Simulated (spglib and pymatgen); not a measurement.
Space group P6₃/mmc (No. 194); a = b = 3.593 Å, c = 16.015 Å, α = β = 90.00°, γ = 120.00°

```csv
atom,site,symmetry,x,y,z
Ga,4f,3m.,0.3333,0.6667,0.1735
S,4f,3m.,0.6667,0.3333,0.1069
```

Q: List all atoms of the conventional cell.

A: 8 atoms, in fractional coordinates:

```
atom       x       y       z
----  ------  ------  ------
Ga    0.3333  0.6667  0.1735
Ga    0.3333  0.6667  0.3265
Ga    0.6667  0.3333  0.6735
Ga    0.6667  0.3333  0.8265
S     0.3333  0.6667  0.6069
S     0.3333  0.6667  0.8931
S     0.6667  0.3333  0.1069
S     0.6667  0.3333  0.3931
```

The structure is the DFT-relaxed one (GGA, GGA+U or r2SCAN) of Materials Project entry mp-2507. Worked out with spglib and pymatgen to 0.01 Å.
